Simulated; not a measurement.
Cl in space group P6_3/mmc (No. 194; Cl on 4f) under volume change, plane-wave PAW HSE06, shape and atoms relaxed at each volume. The shape was relaxed only to a stress tolerance of 0.05 GPa, as large as most of the pressures below, so these are rough.

```json
[
 {"V (Å³/atom)": "37.484", "E − E(relaxed) (meV/atom)": "1.2", "P (GPa)": "0.13", "gap on the k-mesh (eV)": "3.71"},
 {"V (Å³/atom)": "38.720", "E − E(relaxed) (meV/atom)": "0.5", "P (GPa)": "0.07", "gap on the k-mesh (eV)": "3.77"},
 {"V (Å³/atom)": "39.955", "E − E(relaxed) (meV/atom)": "…", "P (GPa)": "0.04", "gap on the k-mesh (eV)": "…"},
 {"V (Å³/atom)": "41.191", "E − E(relaxed) (meV/atom)": "0.0", "P (GPa)": "0.00", "gap on the k-mesh (eV)": "3.88"},
 {"V (Å³/atom)": "42.427", "E − E(relaxed) (meV/atom)": "0.1", "P (GPa)": "-0.04", "gap on the k-mesh (eV)": "3.92"},
 {"V (Å³/atom)": "43.663", "E − E(relaxed) (meV/atom)": "0.3", "P (GPa)": "-0.04", "gap on the k-mesh (eV)": "3.96"},
 {"V (Å³/atom)": "44.898", "E − E(relaxed) (meV/atom)": "…", "P (GPa)": "-0.05", "gap on the k-mesh (eV)": "…"}
]
```

Question: Some entries are withheld; supply them.

Answer: 
- 44.898, E − E(relaxed) (meV/atom): 0.7
- 44.898, gap on the k-mesh (eV): 4.01
- 39.955, E − E(relaxed) (meV/atom): 0.1
- 39.955, gap on the k-mesh (eV): 3.83

Question: What does a third-order Birch–Murnaghan fit give for V₀, B₀ and B′?

Answer: V₀ = 41.11 Å³/atom, B₀ = 0.9 GPa, B′ = 8.6. The energies span only about 1 meV/atom and the shapes are loosely relaxed, so B₀ is rough and B′ is hardly determined.

Question: How does the gap respond to pressure near equilibrium?

Answer: dE_g/d ln V ≈ 1.6 eV, so dE_g/dP = −(dE_g/d ln V)/B₀ ≈ -1700 meV/GPa (for the gap sampled on this mesh).

A made-up cell: these elements were put on the sites of a structure type; neither database checked (COD, Materials Project) lists it. It is not the usual solid phase (space group No. 64). The HSE06 relaxation kept the symmetry of its start; whether a distortion lowers the energy is not shown. The substance is a gas or liquid at ambient conditions. A crystal of weakly bound units computed without a dispersion correction: the cell and the soft elastic constants depend strongly on that.

Potentials: the later of the program's two PAW sets.
